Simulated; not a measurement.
Th2Te (antifluorite structure)

Computed with an electronic-structure code (plane waves, PAW, 420 eV cutoff): LDA, scalar-relativistic, no spin polarisation, Γ-centred 8×8×8 mesh, 0.05 eV Gaussian smearing. The datasets are the program's generated set soft_2.

```xyz
3
Lattice="0.0000 3.6499 3.6499 3.6499 0.0000 3.6499 3.6499 3.6499 0.0000" Properties=species:S:1:pos:R:3 pbc="T T T"
Th    1.8250    1.8250    1.8250
Th    5.4749    5.4749    5.4749
Te    0.0000    0.0000    0.0000
```

The cell came from substitution into a structure type; whether the compound takes it is for experiment to say.

Cell and atoms are those of this level's equilibrium.

Path: Γ–X–U | K–Γ–L–W–X, with Γ = (0.000, 0.000, 0.000), X = (0.500, 0.000, 0.500), U = (0.625, 0.250, 0.625), K = (0.375, 0.375, 0.750), L = (0.500, 0.500, 0.500), W = (0.500, 0.250, 0.750) in reciprocal vectors of the calculation's cell.

Is it a metal or an insulator, and if it has a gap, where are the band edges on this path?

A metal: bands cross the Fermi level.

Levels between -5 and 2 eV from the Fermi level at the path's named points:
```tsv
point	below E_F (eV)	above E_F (eV)
Γ	-1.83 -1.83 -1.73	1.47 1.47 1.47 1.49 1.49 1.49 1.64 1.64 1.64
X	-3.53 -3.53 -1.45 -1.30 -0.96	0.56 1.07 1.25 1.25 1.28 1.34 1.34 1.60 1.60 1.91
U and K	-4.05 -3.80 -1.50 -0.53 -0.45	0.39 0.50 1.08 1.24 1.29 1.42 1.43 1.51 1.65 1.94 1.96 1.98
L	-4.51 -4.29 -4.29 -0.47 -0.34 -0.34 -0.09	0.55 0.55 0.68 0.68 1.51 1.71 1.84 1.94 1.97 1.97
W	-4.63 -4.63 -3.74 -1.13 -0.50 -0.50	0.26 0.63 0.63 1.34 1.35 1.36 1.50 1.50 1.69 1.94 1.94 1.94
```

A formal count (Th⁴⁺, Te²⁻) leaves 6 electrons a formula unit beyond the anions' closed shells. They go into the bands above the anion p states, which fits the metal found.

It took roughly 40 core-seconds on a shared host.

Scalar-relativistic only: spin–orbit splittings of the heavy atoms' levels are missing.
